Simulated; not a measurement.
A decomposition energy, worked out: InO2

These are results of an electronic-structure code, DFT PBE+D3(BJ), scalar-relativistic, plane waves, PAW, not measurements. All cells share a 420 eV cutoff and Γ-centred k meshes spaced at most about 0.3 Å⁻¹ (about 0.25 or finer for metals, 2π included). Spin is collinear in cells that carry moments; the others ran without spin or lost their moments.

The zero of energy is the elements' standard structures at the same level (O₂ as a molecule); no fitted shifts are applied.

Temperature and zero-point effects are left out. Another magnetic order may lie lower.

A trial sheet of InO2 (reached from: sheets of the TmO2 type as a bilayer; relaxed: layer group p-3m1 (No. 72), a = 3.431 Å, b = 3.431 Å, γ = 120.0°, thickness 5.47 Å between the outermost nuclei) has a formation energy of -0.820 eV/atom. At its composition the lowest mixture among the elements and 2 reference phases computed alike (others may be missing) consists of these:

```csv
phase,source,ΔE_f (eV/atom)
O2 (gas),element,0.000
In2O3 (Ia-3),Materials Project,-1.631
```

Question: Write the balanced decomposition and find its energy per atom, per formula unit and per mole of formula units.

Answer: Balancing In and O gives 4 InO2 → O2 + 2 In2O3. The left side holds 12 atoms, and the products take 2/12 (O2) and 10/12 (In2O3) of them. The mixture therefore lies at 2/12 × (0.000) + 10/12 × (-1.631) = -1.359 eV/atom. The reaction energy is -1.359 − (-0.820) = -0.539 eV/atom. Times 3 atoms that is -1.617 eV per InO2, and times 96.485 it is -156 kJ per mole of InO2. Decomposition is downhill, so the trial structure is unstable against this mixture. Entropy of the gas would favour the products further at finite temperature. The rivals are bulk phases, so the margin includes the cost of making a free sheet.
